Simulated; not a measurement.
An input:

Input:
```yaml
crystal:
  lattice:
    - [3.2754091703, 0.0, 0.0]
    - [-1.6377045851, 2.8365875493, 0.0]
    - [0.0, 0.0, 5.0857901783]
  atoms:
    - { symbol: Sc, position: [0.3333333333, 0.6666666667, 0.75] }
    - { symbol: Sc, position: [0.6666666667, 0.3333333333, 0.25] }
kpoints:
  mp_grid: { grid: [14, 14, 8] }
basis: { xc_grid: 2 }
hamiltonian:
  xc: pbesol
  pseudopotentials: { kind: paw }
scf:
  occupations: { method: gaussian, width: 0.1 }
relax:
  f_tol: 0.002
  max_steps: 60
  cell: { stress_tol: 0.008 }
output: { eigenvalues: true }
```

Task: How many symmetry operations and irreducible k-points will the run report?

Result: 24 operations, 120 of 1568 k-points.

Task: With a cutoff of 420 eV, how many plane waves at Γ?

Result: 953.

It took roughly 30 core-seconds on shared server cores.

Space group P6_3/mmc (hcp (Mg type)). The cell was relaxed with PBEsol under the symmetry of its start. The run is not spin-polarised.

Potentials: the later of the program's two PAW sets.

The program is a plane-wave DFT code.
